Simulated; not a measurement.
**Trial inputs on MnS**

The reference input for the program (plane-wave DFT with PAW):

```yaml
crystal:
  lattice:
    - [0.0, 2.8, 2.8]
    - [2.8, 0.0, 2.8]
    - [2.8, 2.8, 0.0]
  atoms:
    - { symbol: Mn, position: [0.0, 0.0, 0.0], spin: 4.0 }
    - { symbol: S, position: [0.75, 0.75, 0.75] }
basis:
  ecutwfc: 420
kpoints:
  mp_grid: { grid: [4, 4, 4] }
hamiltonian:
  xc: pbe
scf:
  occupations: { method: gaussian, width: 0.1 }
  lower_state_search: "off"
output:
  forces: true
  stress: true
  eigenvalues: true
  populations: true
magnetization:
  spin_polarized: true
```

Command:

```bash
dft run input.yaml --threads 1 --pin off --max-ram 1331MiB --backend cpu --events-out ev --progress --plain --runs-dir out
```

The run converges in 11 SCF iterations on 8 irreducible k-points: pressure 0.96 GPa, no gap, cell moment 4.91 μB.

Settings here are deliberately varied, not converged. Each trial's input is given as a difference from the reference's; energies are extrapolated to zero smearing where there is one, and pressure is positive in compression.

Problem. Trial 1:

```diff
 crystal:
   atoms:
-    - { symbol: Mn, position: [0.0, 0.0, 0.0], spin: 4.0 }
-    - { symbol: S, position: [0.75, 0.75, 0.75] }
+    - { symbol: Mn, position: [0.0, 0.0, 0.0], spin: 4.57 }
+    - { symbol: S, position: [0.75, 0.75, 0.75], spin: 0.14 }
 basis:
-  ecutwfc: 420
+  ecutwfc: "28 Ry"
 hamiltonian:
-  xc: pbe
+  xc: pw92
+  dispersion: none
 scf:
+  n_extra_bands: 2
```

What happens?

Solution. The run converges in 10 SCF iterations on 8 irreducible k-points: pressure -6.08 GPa, no gap, cell moment 4.73 μB. It warns that the cutoff lies under the recommended one, 420 eV for these potentials; that the bands leave little room for a larger moment.

Problem. Trial 2:

```diff
 crystal:
   atoms:
-    - { symbol: Mn, position: [0.0, 0.0, 0.0], spin: 4.0 }
-    - { symbol: S, position: [0.75, 0.75, 0.75] }
+    - { symbol: Mn, position: [0.0, 0.0, 0.0], spin: 4.57 }
+    - { symbol: S, position: [0.75, 0.75, 0.75], spin: 0.14 }
 scf:
+  n_extra_bands: 20
```

What happens?

Solution. The run converges in 12 SCF iterations on 8 irreducible k-points: the reference's energy to 0.01 meV per atom, pressure 0.96 GPa, no gap, cell moment 4.91 μB.

Problem. Trial 3:

```diff
 crystal:
   atoms:
-    - { symbol: Mn, position: [0.0, 0.0, 0.0], spin: 4.0 }
-    - { symbol: S, position: [0.75, 0.75, 0.75] }
+    - { symbol: Mn, position: [0.0, 0.0, 0.0], spin: 4.57 }
+    - { symbol: S, position: [0.75, 0.75, 0.75], spin: 0.14 }
 scf:
-  occupations: { method: gaussian, width: 0.1 }
+  occupations: { method: methfessel_paxton, width: 0.0047 }
+  eigensolver: { real_solve: false }
+  max_iter: 75
```

What happens?

Solution. The run converges in 12 SCF iterations on 8 irreducible k-points: energy 0.81 meV per atom above the reference, pressure 0.94 GPa, no gap, cell moment 4.91 μB. It warns that the state wasn't tested for a lower one.

Problem. Trial 4:

```diff
 crystal:
   lattice:
-    - [0.0, 2.8, 2.8]
-    - [2.8, 0.0, 2.8]
-    - [2.8, 2.8, 0.0]
+    - [-0.0450248188, 2.8889976281, 2.7952926461]
+    - [2.821501823, -0.0071766996, 2.7574445269]
+    - [2.9659638824, 2.9956115683, -0.151638759]
   atoms:
-    - { symbol: Mn, position: [0.0, 0.0, 0.0], spin: 4.0 }
+    - { symbol: Mn, position: [0.0, 0.0, 0.0] }
 kpoints:
-  mp_grid: { grid: [4, 4, 4] }
+  mp_grid: { grid: [2, 2, 2] }
 hamiltonian:
-  xc: pbe
+  xc: lda
+  dispersion: ts
 scf:
-  lower_state_search: "off"
+  max_iter: 71
 output:
-  populations: true
 magnetization:
+  noncollinear: true
```

What does the program give?

Solution. The program refuses the input:

```text
Error: YAML parse error: error: line 15 column 15: hamiltonian.dispersion: `ts` is not `none`, `rvv10`, `d3bj`, `d3bjatm`, `d4` or a map `{method: …, s8: …, a1: …, a2_bohr: …}` (numbers without units, a2 in bohr) or `{method: …, functional: …}`
```

Next try, with these keys changed back:

```diff
 hamiltonian:
-  dispersion: ts
```

The program refuses the input:

```text
Error: inconsistent input (magnetization.noncollinear, magnetization.spin_polarized): are mutually exclusive — non-collinear runs carry the full vector magnetisation; drop spin_polarized
```

Next try, with these keys changed back:

```diff
 crystal:
   atoms:
-    - { symbol: Mn, position: [0.0, 0.0, 0.0] }
-    - { symbol: S, position: [0.75, 0.75, 0.75] }
+    - { symbol: Mn, position: [0.0, 0.0, 0.0], spin: 4.57 }
+    - { symbol: S, position: [0.75, 0.75, 0.75], spin: 0.14 }
 scf:
+  lower_state_search: "off"
 output:
+  populations: true
 magnetization:
-  noncollinear: true
```

The run converges in 14 SCF iterations on 8 irreducible k-points: pressure -11.57 GPa, largest force 0.159 eV/Å, no gap, cell moment 4.43 μB.

Problem. Trial 5:

```diff
 crystal:
   atoms:
-    - { symbol: Mn, position: [0.0, 0.0, 0.0], spin: 4.0 }
-    - { symbol: S, position: [0.75, 0.75, 0.75] }
+    - { symbol: Mn, position: [0.0, 0.0, 0.0], spin: 4.57 }
+    - { symbol: S, position: [0.75, 0.75, 0.75], spin: 0.14 }
 basis:
-  ecutwfc: 420
+  ecutwfc: 330
 kpoints:
-  mp_grid: { grid: [4, 4, 4] }
+  mp_grid: { grid: [2, 2, 2] }
```

What does the program give?

Solution. The run converges in 13 SCF iterations on 3 irreducible k-points: energy 203 meV per atom above the reference, pressure -4.85 GPa, no gap, cell moment 4.25 μB. It warns that the cutoff lies under the recommended one, 420 eV for these potentials.

Problem. Trial 6:

```diff
 crystal:
   atoms:
-    - { symbol: Mn, position: [0.0, 0.0, 0.0], spin: 4.0 }
-    - { symbol: S, position: [0.75, 0.75, 0.75] }
+    - { symbol: Mn, position: [0.0, 0.0, 0.0], spin: 4.57 }
+    - { symbol: S, position: [0.75, 0.75, 0.75], spin: 0.14 }
+  symmetry: { detect: false }
 kpoints:
-  mp_grid: { grid: [4, 4, 4] }
+  mp_grid: { grid: [3, 1, 1] }
 scf:
+  n_extra_bands: 8
+  eigensolver: { mixed_precision: false }
+  max_iter: 89
+accuracy: medium
```

What does the program give?

Solution. The run converges in 13 SCF iterations on 2 irreducible k-points: energy 1.56 eV per atom above the reference, pressure 11.65 GPa, largest force 0.291 eV/Å, cell moment 5.00 μB.

Wall times with 2 atoms in the input, where recorded: LDA single point (2 runs), 3.3 to 4 s each; PBE single point (5 runs), 2.4 to 6 s each. They ran on one thread (processor not recorded). Each time covers all that its run computed. The program was a development build.
